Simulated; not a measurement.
Consider the following.

NbIr:
```cif
data_IrNb
_chemical_formula_sum 'Ir1 Nb1'
_space_group_name_H-M_alt 'P 1'
_space_group_IT_number 1
_cell_length_a 2.84021
_cell_length_b 2.84021
_cell_length_c 3.85722
_cell_angle_alpha 90.000
_cell_angle_beta 90.000
_cell_angle_gamma 90.000
loop_
_space_group_symop_operation_xyz
  'x, y, z'
loop_
_atom_site_label
_atom_site_type_symbol
_atom_site_fract_x
_atom_site_fract_y
_atom_site_fract_z
_atom_site_occupancy
Ir1 Ir 0.00000 0.00000 0.00000 1
Nb1 Nb 0.50000 0.50000 0.50000 1
```

This is the PBEsol-relaxed structure.

All from DFT-PBEsol with PAW potentials, unless another level is named. Give the density of states at the Fermi level.

0.79 states/eV per atom (mean over ±0.08 eV).

Give the formation energy from the elements (no fitted shifts).

-0.53 eV/atom.

Give the gap with spin–orbit coupling.

none (metallic).

Space group P4/mmm (L1₀ or tetragonal B2). The workflow started from an entry of the Crystallography Open Database (COD). Whether it is the stable phase at ambient conditions was not checked. The PBEsol relaxation kept the symmetry of its start; whether a distortion lowers the energy is not shown. The run is not spin-polarised. The references are the lowest solids computed at this level, not always the standard phases. Scalar-relativistic: spin–orbit coupling is off unless named, which matters more the heavier the elements.

Potentials: the later of the program's two PAW sets.
